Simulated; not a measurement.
# How far is this LaHfO from the hull?

Method: DFT PBE, scalar-relativistic, plane waves, PAW. All cells share a 420 eV cutoff and Γ-centred k meshes spaced at most about 0.3 Å⁻¹ (about 0.25 or finer for metals, 2π included). No spin polarisation.

Formation energies are uncorrected and refer to the elements' standard structures at the same level (O₂ as a molecule).

These are static total energies at zero pressure. These runs have no spin–orbit coupling, which can matter for Hf.

The competitors are the elements and 5 reference phases of this chemical system (from databases or known types: HfO2, La2Hf2O7, La2O3, LaO, LaO2), relaxed at the same level; other known phases may be missing.

The candidate was reached from: HoCuSi type (P6_3/mmc).

```
La Hf O
1.0
     3.55769    0.00000    0.00000
    -1.77885    3.08105    0.00000
     0.00000    0.00000   12.90400
La Hf O
2 2 2
Direct
  0.00000 0.00000 0.50000
  0.00000 0.00000 0.00000
  0.66667 0.33333 0.25000
  0.33333 0.66667 0.75000
  0.33333 0.66667 0.25000
  0.66667 0.33333 0.75000
```

Question: Is it stable, and against what?

Answer: Not stable. Its formation energy is -1.271 eV/atom. The lowest competing mixture at this composition is this:

| phase | space group | source | share of atoms | ΔE_f (eV/atom) |
| --- | --- | --- | --- | --- |
| La | - | element | 0.1111 | 0.000 |
| Hf | - | element | 0.3333 | -0.0012 |
| La2O3 | Ia-3 (No. 206) | COD | 0.5556 | -3.419 |

The lowest database cell of Hf (-0.0012) lies slightly below the reference, hence the non-zero entry.

The mixture lies at -1.900 eV/atom, and the candidate lies 0.63 eV/atom above it. The candidate matches no cell in the subsets of the Crystallography Open Database and the Materials Project at hand. A phase this far over the hull is unlikely to be made.
